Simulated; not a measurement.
Crystals of one structure type (wurtzite) and one family of elements, relaxed and computed with plane-wave PAW PBEsol.

```csv
crystal,K_Hill (GPa),G_Hill (GPa)
InP,66.7,31.8
GaAs,69.3,42.6
AlAs,72.2,38.1
AlP,86.9,?
BAs,141,131
GaN,189,107
BN,385,389
```

Question: Fit a straight line to ln G against ln K and predict the withheld value.

Answer: Least squares on the 6 shown rows: ln G = 1.33 × ln K + (-2.004), with a scatter of 19 %. For AlP this gives 51.1. The run itself gave 44.0, within the scatter.

Not the usual ambient phase: InP, wurtzite; GaAs, wurtzite; AlAs, wurtzite; AlP, wurtzite; BAs, wurtzite; BN, wurtzite. All cells were relaxed under the symmetry of their starts (and spin orders); stability against distortions was not tested throughout. Spin–orbit coupling is left out wherever it is not named.

Potentials: the later of the program's two PAW sets.
